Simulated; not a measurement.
Zr$_{2}$F$_{2}$N:
```yaml
crystal:
  lattice:
    - [3.14475, 0.00000, 0.00000]
    - [-1.57237, 2.72343, 0.00000]
    - [0.00000, 0.00000, 37.00000]
  atoms:
    - { symbol: F, position: [0.00000, 0.00000, 0.42570] }
    - { symbol: Zr, position: [0.66667, 0.33333, 0.46348] }
    - { symbol: N, position: [0.00000, 0.00000, 0.50000] }
    - { symbol: Zr, position: [0.33333, 0.66667, 0.53652] }
    - { symbol: F, position: [0.00000, 0.00000, 0.57430] }
```
The run is spin-polarised; it ends with weak parallel moments of about 0.14 μB on each Zr and almost none on F and N.
Free-standing layer in the xy plane with vacuum along z and no interaction between images.

Relaxed with PBE.

### Question
All from the unnamed program at the PBE level (PAW), unless another level is named. Give the electronic character.

### Answer
metallic.

### Question
And the work function?

### Answer
4.14 eV.

Space group P-3m1 (M2XT2 MXene (hcp sites)-type). The layer was typed in or built on a layer type; whether it exists free-standing was not checked. The PBE relaxation kept the symmetry of its start; whether a distortion lowers the energy is not shown. Spin order of the final state: weakly ferromagnetic (0.30 μB per cell on a 24×24×1 k-mesh), not a proven ground state. On an 18×18×1 mesh the moment vanished, so the magnetism is not settled. No antiferromagnetic order is shown. No Hubbard U is applied.

Potentials: the later of the program's two PAW sets.
